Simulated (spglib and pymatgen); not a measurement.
## LiC in Immm

Space group Immm (No. 71); a = 3.5915 Å, b = 4.8020 Å, c = 5.3308 Å, α = β = γ = 90.00°

```tsv
atom	site	symmetry	x	y	z
Li	4j	mm2	0.0000	0.5000	0.2393
C	4g	m2m	0.0000	0.1303	0.0000
```

Question: List all atoms of the conventional cell.

Answer: 8 atoms, in fractional coordinates:

```json
[
 {"atom": "Li", "x": "0.0000", "y": "0.5000", "z": "0.2393"},
 {"atom": "Li", "x": "0.0000", "y": "0.5000", "z": "0.7607"},
 {"atom": "Li", "x": "0.5000", "y": "0.0000", "z": "0.2607"},
 {"atom": "Li", "x": "0.5000", "y": "0.0000", "z": "0.7393"},
 {"atom": "C", "x": "0.0000", "y": "0.1303", "z": "0.0000"},
 {"atom": "C", "x": "0.0000", "y": "0.8697", "z": "0.0000"},
 {"atom": "C", "x": "0.5000", "y": "0.3697", "z": "0.5000"},
 {"atom": "C", "x": "0.5000", "y": "0.6303", "z": "0.5000"}
]
```

Structure: Materials Project mp-1378, relaxed with DFT. Analysis: spglib and pymatgen, 0.01 Å.
